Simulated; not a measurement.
CeNi2 (cubic Laves (MgCu2 type), Fd-3m) under volume change, the unnamed program at the PBEsol level (PAW), scaled uniformly.

```json
[
 {"V (Å³/atom)": "13.371", "E − E(relaxed) (meV/atom)": "…", "P (GPa)": "…"},
 {"V (Å³/atom)": "13.812", "E − E(relaxed) (meV/atom)": "25.7", "P (GPa)": "9.90"},
 {"V (Å³/atom)": "14.252", "E − E(relaxed) (meV/atom)": "6.1", "P (GPa)": "4.55"},
 {"V (Å³/atom)": "14.693", "E − E(relaxed) (meV/atom)": "0.0", "P (GPa)": "0.00"},
 {"V (Å³/atom)": "15.134", "E − E(relaxed) (meV/atom)": "…", "P (GPa)": "…"},
 {"V (Å³/atom)": "15.575", "E − E(relaxed) (meV/atom)": "20.8", "P (GPa)": "-7.15"},
 {"V (Å³/atom)": "16.016", "E − E(relaxed) (meV/atom)": "44.4", "P (GPa)": "-9.93"}
]
```

**Question.** Complete the blanks.

**Answer.** 
- 13.371, E − E(relaxed) (meV/atom): 61.4
- 13.371, P (GPa): 16.22
- 15.134, E − E(relaxed) (meV/atom): 5.5
- 15.134, P (GPa): -3.87

**Question.** What does a third-order Birch–Murnaghan fit give for V₀, B₀ and B′?

**Answer.** V₀ = 14.69 Å³/atom, B₀ = 140 GPa, B′ = 4.4.

The workflow started from an entry of the Crystallography Open Database (COD). Its standing as an ambient phase is unchecked. The cell was relaxed with PBEsol under the symmetry of its start; whether a distortion lowers the energy is not shown. The workflow began spin-polarised and lost its moments. The 4f shell is in the valence. No Hubbard U is applied. Spin–orbit coupling is left out wherever it is not named.

Potentials: the later of the program's two PAW sets.
